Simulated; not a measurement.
Cs (fcc (Cu type), space group No. 225) at seven volumes, PBEsol (plane waves, PAW), scaled uniformly. One row is withheld.

| V (Å³/atom) | P (GPa) |
|---|---|
| 98.662 | 0.23 |
| 101.915 | 0.14 |
| 105.168 | 0.07 |
| 108.420 | 0.00 |
| 111.673 | ? |
| 114.925 | -0.11 |
| 118.178 | -0.15 |

**Question.** Fit the shown pressures and predict the withheld one.

**Answer.** P = (3/2)B₀(x^(7/2) − x^(5/2))[1 + (3/4)(B′ − 4)(x − 1)] with x = (V₀/V)^(2/3). Least squares on the six rows gives V₀ = 108.448 Å³/atom, B₀ = 2.1 GPa, B′ = 3.54. At V = 111.673, x = 0.9807 and P = -0.06 GPa. The run itself gave -0.06 GPa.

Space group Fm-3m (fcc (Cu type)). The first step of the workflow began from a Materials Project structure, measured or hypothetical; the Crystallography Open Database files this formula in space group No. 225, but the cells were not matched. It is not the phase usual at ambient conditions (space group No. 229). The cell was relaxed with PBEsol under the symmetry of its start; whether a distortion lowers the energy is not shown. Scalar-relativistic: spin–orbit coupling is off unless named, which matters more the heavier the elements.

Potentials: the earlier of the program's two PAW sets. The files were generated under PBE; for other functionals the program regenerates the frozen cores, and for LDA and PBEsol the local potential too.
